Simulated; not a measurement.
MoSe2 (2H-MoS2 type, space group P6_3/mmc)

```
MoSe2
1.0
    3.30492     0.00000     0.00000
   -1.65246     2.86214     0.00000
    0.00000     0.00000    13.09141
Mo Se
2 4
Direct
  0.33333   0.66667   0.25000
  0.66667   0.33333   0.75000
  0.33333   0.66667   0.62343
  0.66667   0.33333   0.12343
  0.66667   0.33333   0.37657
  0.33333   0.66667   0.87657
```

This relaxed cell (volume V₀) is scaled evenly in all directions, its shape held. The atoms relax within the cell's symmetry.

Computed with r2SCAN+rVV10 (plane waves to 500 eV, PAW, scalar-relativistic). k mesh 11×11×3 (Γ-centred), Fermi-Dirac smearing 0.05 eV. The energy includes the smearing's −TS. With the shape held, the modulus is that of even scaling; a crystal free to change shape is softer. MoSe2 is run without spin polarisation. MoSe2 was relaxed with its symmetry unable to fall. The PAW data are the program's earlier set. The zero of ΔE is the relaxed starting cell.

| V (Å³/atom) | ΔE (meV/atom) |
|---|---|
| 19.401 | 15.9 |
| 19.607 | 10.9 |
| 19.813 | 6.8 |
| 20.020 | 3.7 |
| 20.226 | 1.6 |
| 20.433 | 0.4 |
| 20.639 | 0.0 |
| 20.845 | 0.4 |
| 21.052 | 1.5 |
| 21.258 | 3.4 |
| 21.464 | 6.0 |
| 21.671 | 9.1 |
| 21.877 | 12.9 |

Problem. What bulk modulus at fixed cell shape B₀ follows from a third-order Birch-Murnaghan fit?

Solution. 61.7 GPa.

Problem. What is the fitted pressure derivative B₀′?

Solution. 4.4.

(Under strain, the slope of the energy per volume gives the stress and its curvature an elastic modulus.)
